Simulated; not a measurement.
A plane-wave DFT run (scalar-relativistic PAW potentials unless the input names others): input and command.

```yaml
crystal:
  lattice:
    - [0.0, 3.8015057708, 3.8015057708]
    - [3.8015057708, 0.0, 3.8015057708]
    - [3.8015057708, 3.8015057708, 0.0]
  atoms:
    - { symbol: Cd, position: [0.0, 0.0, 0.0] }
    - { symbol: In, position: [0.25, 0.25, 0.25] }
    - { symbol: In, position: [0.75, 0.75, 0.75] }
    - { symbol: In, position: [0.5, 0.5, 0.5] }
basis:
  ecutwfc: 420
kpoints:
  mp_grid: { grid: [10, 10, 10] }
hamiltonian:
  xc: pbesol
scf:
  occupations: { method: gaussian, width: 0.1 }
  max_iter: 80
output:
  forces: true
  eigenvalues: true
  stress: true
magnetization:
  spin_polarized: many
```

```bash
dft run input.yaml --threads 1 --pin off --max-ram 1331MiB --backend cpu --events-out ev --progress --plain --runs-dir out
```

**Question.** What will the program do with this input?

**Answer.** The program refuses it, because of a value of the wrong type (magnetization.spin_polarized: not typed → "many"). Without that key it is accepted.

Abridged log:
```
Error: YAML parse error: error: line 25 column 19: invalid boolean (strict mode expects true/false)
  --> <input>:25:19
   |
23 |   stress: true
24 | magnetization:
25 |   spin_polarized: many
   |                   ^ invalid boolean (strict mode expects true/false)
```